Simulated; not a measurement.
A decomposition energy, worked out: Y2Be2N

The calculation used DFT PBE, scalar-relativistic, plane waves, PAW. All cells share a 420 eV cutoff and Γ-centred k meshes spaced at most about 0.3 Å⁻¹ (about 0.25 or finer for metals, 2π included). No spin polarisation.

The zero of energy is the elements' standard structures at the same level (N₂ as a molecule); no fitted shifts are applied.

Temperature and zero-point effects are left out. A magnetic state wasn't ruled out in cells without spin, among them Y2Be2N P-3m1.

A trial structure of Y2Be2N (reached from: random cell; relaxed: space group P-3m1 (No. 164), a = 3.542 Å, c = 7.870 Å) has a formation energy of -0.320 eV/atom. At its composition the lowest mixture among the elements and 3 reference phases computed alike (others may be missing) consists of these:

```tsv
phase	source	ΔE_f (eV/atom)
Y (solid)	element	0.000
YBe13 (Fm-3c)	Materials Project	-0.186
YN (Fm-3m)	textbook type	-1.699
```

Problem. Write the balanced decomposition and find its energy per atom, per formula unit and per mole of formula units.

Solution. Balancing Y, Be and N gives 13 Y2Be2N → 11 Y + 2 YBe13 + 13 YN. The left side holds 65 atoms, and the products take 11/65 (Y), 28/65 (YBe13) and 26/65 (YN) of them. The mixture therefore lies at 11/65 × (0.000) + 28/65 × (-0.186) + 26/65 × (-1.699) = -0.760 eV/atom. The reaction energy is -0.760 − (-0.320) = -0.440 eV/atom. Times 5 atoms that is -2.200 eV per Y2Be2N, and times 96.485 it is -212 kJ per mole of Y2Be2N. Decomposition is downhill, so the trial structure is unstable against this mixture.
